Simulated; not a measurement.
CaSi$_{3}$Ir:
```cif
data_Ca2Ir2Si6
_chemical_formula_sum 'Ca2 Si6 Ir2'
_space_group_name_H-M_alt 'I4mm'
_space_group_IT_number 107
_space_group_name_Hall 'I 4 -2'
_cell_length_a 4.21559
_cell_length_b 4.21559
_cell_length_c 9.90031
_cell_angle_alpha 90.000
_cell_angle_beta 90.000
_cell_angle_gamma 90.000
loop_
_atom_site_label
_atom_site_type_symbol
_atom_site_symmetry_multiplicity
_atom_site_Wyckoff_symbol
_atom_site_fract_x
_atom_site_fract_y
_atom_site_fract_z
_atom_site_occupancy
Ca1 Ca 2 a 0.00000 0.00000 0.99993 1
Si1 Si 2 a 0.00000 0.00000 0.40854 1
Si2 Si 4 b 0.00000 0.50000 0.25925 1
Ir1 Ir 2 a 0.00000 0.00000 0.64714 1
```
(The calculation used a cell of 5 atoms; values per cell refer to that cell.)

Relaxed with PBE.

Question: Which orbitals make up the states near the Fermi level in PBE (plane waves, PAW)?

Answer: Within 0.5 eV of the Fermi level: Si 3p 52 %, Ir 5d 20 %, Si 3s 11 %, outside the projected shells 13 %. Projections are on Löwdin-orthogonalised atomic valence shells; empty p or d shells of many metals are not among them.

Question: Tabulate the density of states.

Answer: States/eV per cell of 5 atoms, in 0.25 eV bins, energy from the Fermi level.

```tsv
E (eV)	total	Si 3p	Ir 5d	Si 3s
-7.85	1.24	0.36	0.11	0.63
-7.60	1.01	0.28	0.11	0.52
-7.35	1.03	0.28	0.13	0.54
-7.10	1.32	0.34	0.20	0.68
-6.85	1.82	0.45	0.32	0.92
-6.60	1.88	0.42	0.39	0.95
-6.35	1.42	0.32	0.29	0.72
-6.10	0.84	0.31	0.15	0.31
-5.85	0.47	0.29	0.08	0.03
-5.60	0.70	0.41	0.17	0.05
-5.35	1.16	0.67	0.33	0.07
-5.10	2.01	1.21	0.61	0.07
-4.85	3.95	2.00	1.66	0.10
-4.60	4.20	1.96	1.86	0.20
-4.35	4.47	1.73	2.38	0.17
-4.10	4.28	1.64	2.25	0.15
-3.85	3.42	1.30	1.77	0.11
-3.60	4.25	1.46	2.39	0.10
-3.35	1.72	0.53	1.08	0.03
-3.10	3.09	0.79	2.15	0.05
-2.85	4.09	0.86	2.87	0.16
-2.60	3.27	0.93	1.93	0.19
-2.35	3.62	1.34	1.82	0.19
-2.10	4.24	1.85	1.85	0.21
-1.85	2.82	1.31	1.09	0.17
-1.60	2.16	1.06	0.74	0.14
-1.35	2.29	1.13	0.71	0.19
-1.10	2.33	1.14	0.73	0.18
-0.85	2.58	1.32	0.66	0.26
-0.60	2.47	1.27	0.53	0.30
-0.35	2.33	1.18	0.51	0.27
-0.10	2.02	1.02	0.41	0.24
0.15	1.61	0.85	0.30	0.18
0.40	1.31	0.74	0.22	0.12
0.65	1.22	0.69	0.22	0.10
0.90	1.41	0.76	0.27	0.12
1.15	1.59	0.78	0.27	0.18
1.40	1.50	0.69	0.23	0.20
1.65	1.29	0.58	0.14	0.14
1.90	1.36	0.58	0.10	0.12
2.15	1.65	0.60	0.14	0.17
2.40	1.80	0.61	0.17	0.23
2.65	2.32	0.74	0.26	0.39
2.90	3.36	1.01	0.33	0.45
3.15	4.28	1.27	0.38	0.42
3.40	4.67	1.33	0.35	0.39
3.65	4.08	1.24	0.28	0.31
3.90	4.87	1.53	0.30	0.38
4.15	5.22	1.52	0.24	0.32
4.40	4.29	1.04	0.16	0.24
4.65	4.66	0.85	0.15	0.20
```

The first step of the workflow began from a Materials Project structure, measured or hypothetical; the Crystallography Open Database copy checked does not list it. Whether it is the stable phase at ambient conditions was not checked. The PBE relaxation kept the symmetry of its start; whether a distortion lowers the energy is not shown. The run is not spin-polarised. Spin–orbit coupling is left out wherever it is not named.

Potentials: the later of the program's two PAW sets.
